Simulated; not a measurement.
Coordination and Ba-135 quadrupole coupling in Ba₂SnSe₄

Cell: a Materials Project structure (computed, not necessarily an observed phase), taken as it stands.

```cif
data_Ba2SnSe4
_symmetry_space_group_name_H-M 'P2_1/c'
_symmetry_Int_Tables_number 14
_cell_length_a 8.6473
_cell_length_b 9.4076
_cell_length_c 12.5785
_cell_angle_alpha 90.000
_cell_angle_beta 114.132
_cell_angle_gamma 90.000
loop_
_atom_site_label
_atom_site_type_symbol
_atom_site_symmetry_multiplicity
_atom_site_Wyckoff_symbol
_atom_site_fract_x
_atom_site_fract_y
_atom_site_fract_z
Ba1 Ba 4 e 0.9059 0.8847 0.1565
Ba5 Ba 4 e 0.5344 0.8481 0.3404
Sn Sn 4 e 0.1952 0.8135 0.5065
Se13 Se 4 e 0.2394 0.8819 0.7118
Se17 Se 4 e 0.2370 0.0201 0.3906
Se21 Se 4 e 0.9110 0.6911 0.3940
Se25 Se 4 e 0.4225 0.6302 0.5416
```

One atom of each set is listed.

Computed with an electronic-structure code: DFT, PBE, plane waves and PAW, scalar-relativistic, 420 eV cutoff, Γ-centred 4×3×3 k-points, Fermi–Dirac smearing 0.02 eV.

Q(Ba-135) = 153.0 mb.

(1) Order the Ba environments from the weakest to the strongest quadrupole coupling.
A. Ba1: 9 Se at 3.29–3.83 Å
B. Ba5: 7 Se at 3.23–3.68 Å

Results:

(1) A (20.6 MHz, η = 0.67), B (29.0 MHz, η = 0.69).

Like point charges on the first shell alone (each adding as 1/d³) would give the same order.

The largest force is 0.3 eV/Å, so the atoms aren't at the calculated equilibrium and relaxing them would move these values. Without spin–orbit coupling (the program notes it for Ba) the gradients can shift by some per cent, and by up to a factor of two, as the program warns.

Timing: the run behind this (28 atoms in its input) took 5 min of wall time on 2 threads of Intel Xeon at 2.5 GHz (Skylake/Cascade Lake), with a peak memory of 3.7 GiB. Launch command: `dft run input.yaml --threads 2 --pin off --max-ram 5120MiB --backend cpu --events-out ev --progress --plain --runs-dir out`. The host was shared, and the program was a development build.
